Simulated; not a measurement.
Property card for SnC

SnC:
```
CELL_PARAMETERS angstrom
      0.00000     2.51688     2.51688
      2.51688     0.00000     2.51688
      2.51688     2.51688     0.00000
ATOMIC_POSITIONS crystal
  Sn 0.00000 0.00000 0.00000
  C  0.25000 0.25000 0.25000
```

Space group F-43m (No. 216), zinc blende; conventional cell a = 5.0338 Å, b = 5.0338 Å, c = 5.0338 Å, α = 90.00°, β = 90.00°, γ = 90.00°.

Method: the unnamed program at the PBEsol level (PAW). Geometry: relaxed at this level of theory. Other levels are named where they apply.

### Cell and energy

```json
{
  "volume_per_atom": "15.94 Å³",
  "density": "6.81 g/cm³",
  "Formation energy from the elements (no fitted shifts)": "0.78 eV/atom"
}
```

### Electronic structure

```json
{
  "band_gap": "0.77 eV (direct)",
  "valence_band_maximum": "at Γ",
  "conduction_band_minimum": "at Γ",
  "electron_effective_mass": "0.077 mₑ (isotropic)",
  "Electron effective mass with spin–orbit coupling": "0.078 mₑ (isotropic)",
  "Hole effective mass, band 1 of 3 at the edge": "0.49 along [100], 3.2 along [110], 1.1 along [111] (mₑ)",
  "Hole effective mass, band 2 of 3 at the edge": "0.49 along [100], 0.49 along [110], 1.1 along [111] (mₑ)",
  "Hole effective mass, band 3 of 3 at the edge": "0.076 along [100], 0.067 along [110], 0.065 along [111] (mₑ)",
  "HSE06 gap on the PBEsol cell": "1.61 eV",
  "Gap with spin–orbit coupling": "0.76 eV"
}
```

### Mechanics

```json
{
 "Bulk modulus (Birch–Murnaghan fit)": "1350 kbar",
 "Pressure derivative B′": "4.6",
 "Elastic constants (relaxed ions, GPa)": "C11 = 210, C12 = 97.6, C44 = 118",
 "mechanical_stability": "stable (all eigenvalues of C positive)",
 "hill_bulk_and_shear_moduli": "135 and 87.5 GPa",
 "Young's modulus": "216 GPa",
 "Poisson's ratio": "0.23",
 "debye_temperature_from_the_elastic_constants": "470 K",
 "Piezoelectric stress constants (proper, relaxed ions, C/m²)": "e14 = e25 = e36 = 0.19"
}
```

### Dielectric response

```json
{
  "Electronic dielectric constant ε∞ (DFPT)": "10.3",
  "Born charges (a third of the trace)": "Sn +2.91, C -2.91 e",
  "Largest static χ(2) component": "70 pm/V"
}
```

### Phonons

```json
{
  "Highest zone-centre frequency (without LO–TO term)": "68.7 meV",
  "zone_centre_stability": "no imaginary mode at Γ"
}
```

The start of the workflow was typed in or built on a structure type; neither database checked (COD, Materials Project) lists it. Its standing as an ambient phase is unchecked. The PBEsol relaxation kept the symmetry of its start. Its formation energy is positive at this level, so the cell may be metastable or incomplete. Signs of piezoelectric constants follow the polarity of the cell as given. The references are the lowest solids computed at this level, not always the standard phases. Spin–orbit coupling is left out wherever it is not named.

Potentials: the earlier of the program's two PAW sets. The files were generated under PBE; for other functionals the program regenerates the frozen cores, and for LDA and PBEsol the local potential too.
